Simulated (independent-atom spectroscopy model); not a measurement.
X-ray reflectivity of GaAs / SiO₂

Calculated: specular X-ray reflectivity by Parratt recursion with Névot-Croce roughness and Henke factors; no beam divergence or background; θ is the grazing angle of incidence, not 2θ. Photon energy 10000 eV; layers from the top.

```
layer  density (g/cm³)  thickness (nm)  roughness of its top (nm)
 GaAs             4.54            3.96                       0.86
 SiO₂              2.2       substrate                       0.34
```

(θ (°), log₁₀ R): (0.100, -0.01), (0.150, -0.02), (0.200, -0.67), (0.250, -1.10), (0.300, -1.40), (0.350, -1.66), (0.400, -1.89), (0.450, -2.12), (0.500, -2.34), (0.550, -2.58), (0.600, -2.83), (0.650, -3.10), (0.700, -3.40), (0.750, -3.75), (0.800, -4.17), (0.850, -4.73), (0.900, -5.70), (0.950, -6.13), (1.000, -5.29), (1.050, -4.99), (1.100, -4.86), (1.150, -4.82), (1.200, -4.83), (1.250, -4.87), (1.300, -4.95), (1.350, -5.05), (1.400, -5.18), (1.450, -5.31), (1.500, -5.46), (1.550, -5.62), (1.600, -5.77), (1.650, -5.91), (1.700, -6.02), (1.750, -6.12), (1.800, -6.19), (1.850, -6.24), (1.900, -6.29), (1.950, -6.35), (2.000, -6.40), (2.050, -6.46), (2.100, -6.53), (2.150, -6.60), (2.200, -6.67), (2.250, -6.75), (2.300, -6.83), (2.350, -6.91), (2.400, -6.98), (2.450, -7.06), (2.500, -7.14), (2.550, -7.21)

The reflectivity stays below one half from 0.2° on. Away from its ends the grid shows 1 minimum deeper than 0.02 in log₁₀ R, and log₁₀ R is -7.2 at 2.55°.
